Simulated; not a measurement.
WSe2:
```cif
data_Se2W
_chemical_formula_sum 'W1 Se2'
_space_group_name_H-M_alt 'P-3m1'
_space_group_IT_number 164
_space_group_name_Hall '-P 3 2"'
_cell_length_a 3.29560
_cell_length_b 3.29560
_cell_length_c 7.37688
_cell_angle_alpha 90.000
_cell_angle_beta 90.000
_cell_angle_gamma 120.000
loop_
_atom_site_label
_atom_site_type_symbol
_atom_site_symmetry_multiplicity
_atom_site_Wyckoff_symbol
_atom_site_fract_x
_atom_site_fract_y
_atom_site_fract_z
_atom_site_occupancy
W1 W 1 a 0.00000 0.00000 0.00000 1
Se1 Se 2 d 0.33333 0.66667 0.23326 1
```

Relaxed with PBE.

Problem. Which orbitals make up the states near the Fermi level in PBE (plane waves, PAW)?

Solution. Within 0.5 eV of the Fermi level: W 5d 53 %, Se 4p 43 %. Projections are on Löwdin-orthogonalised atomic valence shells; empty p or d shells of many metals are not among them.

Problem. Tabulate the density of states.

Solution. States/eV per cell of 3 atoms, in 0.25 eV bins, energy from the Fermi level.

```tsv
E (eV)	total	Se 4p	W 5d	W 6s
-7.85	0.00	0.00	0.00	0.00
-7.60	0.00	0.00	0.00	0.00
-7.35	0.14	0.08	0.03	0.02
-7.10	0.77	0.46	0.19	0.09
-6.85	1.04	0.61	0.25	0.12
-6.60	1.24	0.72	0.29	0.14
-6.35	1.61	0.97	0.36	0.19
-6.10	1.29	0.74	0.29	0.15
-5.85	1.32	0.73	0.31	0.15
-5.60	5.07	3.78	1.03	0.08
-5.35	1.40	0.92	0.36	0.05
-5.10	1.22	0.77	0.39	0.03
-4.85	2.96	1.79	0.96	0.06
-4.60	3.16	1.89	1.02	0.06
-4.35	2.08	1.32	0.61	0.02
-4.10	3.25	2.04	1.01	0.03
-3.85	2.40	1.40	0.89	0.02
-3.60	2.44	1.43	0.90	0.01
-3.35	4.01	2.40	1.45	0.02
-3.10	3.57	2.53	0.85	0.02
-2.85	2.54	1.70	0.70	0.01
-2.60	1.79	1.17	0.52	0.01
-2.35	1.52	0.82	0.62	0.01
-2.10	1.01	0.55	0.41	0.01
-1.85	0.85	0.46	0.36	0.00
-1.60	1.20	0.66	0.50	0.00
-1.35	2.10	1.11	0.93	0.00
-1.10	2.17	0.83	1.29	0.01
-0.85	1.65	0.57	1.04	0.01
-0.60	0.88	0.36	0.50	0.01
-0.35	0.69	0.27	0.40	0.01
-0.10	0.69	0.27	0.39	0.01
0.15	2.30	1.06	1.14	0.03
0.40	2.38	1.04	1.25	0.03
0.65	1.94	0.77	1.10	0.02
0.90	1.88	0.57	1.24	0.02
1.15	2.02	0.39	1.55	0.04
1.40	1.87	0.24	1.55	0.04
1.65	2.19	0.31	1.77	0.05
1.90	1.59	0.25	1.26	0.04
2.15	1.47	0.48	0.79	0.05
2.40	2.37	0.86	1.20	0.04
2.65	1.97	0.77	0.96	0.03
2.90	1.51	0.65	0.67	0.03
3.15	2.69	1.28	1.11	0.09
3.40	2.51	1.01	1.02	0.17
3.65	1.66	0.55	0.65	0.17
3.90	1.50	0.51	0.61	0.13
4.15	0.32	0.07	0.08	0.05
4.40	0.47	0.07	0.04	0.16
4.65	0.93	0.16	0.10	0.24
```

A made-up cell: these elements were put on the sites of a structure type; the Crystallography Open Database copy checked does not list it. It is not the phase usual at ambient conditions (space group No. 194). The cell was relaxed with PBE under the symmetry of its start; whether a distortion lowers the energy is not shown. The run is not spin-polarised. A crystal of weakly bound layers computed without a dispersion correction: the cell and the soft elastic constants depend strongly on that. Spin–orbit coupling is left out wherever it is not named.

Potentials: the later of the program's two PAW sets.
